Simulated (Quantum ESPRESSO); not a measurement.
Field gradients of BeBr₂ from a PBE PAW density (pw.x of a modified build of Quantum ESPRESSO, JTH datasets) with the all-electron reconstruction of Petrilli and co-workers. The input of pw.x:

```
&CONTROL
  calculation = 'scf'
  prefix = 'x'
  pseudo_dir = './pseudo'
  outdir = './out'
  tprnfor = .true.
/
&SYSTEM
  ibrav = 0
  nat = 6
  ntyp = 2
  ecutwfc = 40
  ecutrho = 160
  occupations = 'fixed'
  nbnd = 22
/
&ELECTRONS
  conv_thr = 1e-11
/
ATOMIC_SPECIES
Be 9.012 Be.GGA_PBE-JTH.UPF
Br 79.904 Br.GGA_PBE-JTH.UPF
CELL_PARAMETERS angstrom
   -2.837899350000     5.237159400000     2.834284200000
    2.837899350000    -5.237159400000     2.834284200000
    2.837899350000     5.237159400000    -2.834284200000
ATOMIC_POSITIONS crystal
Be     0.250000000000     0.250000000000     0.000000000000
Be     0.750000000000     0.750000000000     0.000000000000
Br     0.113415252600     0.209605242900     0.323020495500
Br     0.886584747400     0.790394757100     0.676979504500
Br     0.386584747400     0.709605242900     0.096189990300
Br     0.613415252600     0.290394757100     0.903810009700
K_POINTS automatic
6 6 6 0 0 0
```
The cell was made here from a computed Materials Project entry: strained by +2 % along the third axis of the standard frame and by -1 % across it, atoms relaxed (PBE without dispersion, pw.x of Quantum ESPRESSO, symmetry kept). The parent is BeBr2 in Ibam; whether this form has been observed was not checked. Stability against distortions was not tested.

Vzz is the sum of three terms, each taken along its main axis: the smooth valence density, the ions (nucleus and frozen core) with the augmentation charges of all other spheres, and the all-electron minus smooth density in the atom's own sphere. The split hangs on the datasets.  Cores are frozen. Against all-electron runs on small test molecules, this scheme's |Vzz| missed by −5 % on Br.

```tsv
site	smooth valence density	ions and other spheres	own sphere	Vzz (a.u.)
Br (atoms 3, 4, 5, 6)	0.040	-0.100	(withheld)	(withheld)
```

**Question.** Some entries are withheld; supply them.

**Answer.** 
- Br (atoms 3, 4, 5, 6), own sphere: -2.288
- Br (atoms 3, 4, 5, 6), Vzz (a.u.): -2.348
